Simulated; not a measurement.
TiSi:
```cif
data_Si4Ti4
_chemical_formula_sum 'Ti4 Si4'
_space_group_name_H-M_alt 'Pnma'
_space_group_IT_number 62
_space_group_name_Hall '-P 2ac 2n'
_cell_length_a 6.45370
_cell_length_b 3.62084
_cell_length_c 4.96413
_cell_angle_alpha 90.000
_cell_angle_beta 90.000
_cell_angle_gamma 90.000
loop_
_atom_site_label
_atom_site_type_symbol
_atom_site_symmetry_multiplicity
_atom_site_Wyckoff_symbol
_atom_site_fract_x
_atom_site_fract_y
_atom_site_fract_z
_atom_site_occupancy
Ti1 Ti 4 c 0.17604 0.25000 0.12932 1
Si1 Si 4 c 0.04422 0.25000 0.64647 1
```

This is the PBEsol-relaxed structure.

All from DFT-PBEsol with PAW potentials, unless another level is named. Predict the electronic character.

metallic (no gap).

Give the density of states at the Fermi level.

0.23 states/eV per atom (mean over ±0.08 eV).

What about the formation energy from the elements (no fitted shifts)?

-0.85 eV/atom.

The first step of the workflow began from a Materials Project structure, measured or hypothetical; the Crystallography Open Database copy checked does not list it. COD files the formula under space group No. 25, so this cell is another polymorph or a model. Whether it is the stable phase at ambient conditions was not checked. The cell was relaxed with PBEsol under the symmetry of its start; of distortions, only those at the zone centre were tested. No spin polarisation was allowed. The references are the lowest solids computed at this level, not always the standard phases.

Potentials: the earlier of the program's two PAW sets. The files were generated under PBE; for other functionals the program regenerates the frozen cores, and for LDA and PBEsol the local potential too.
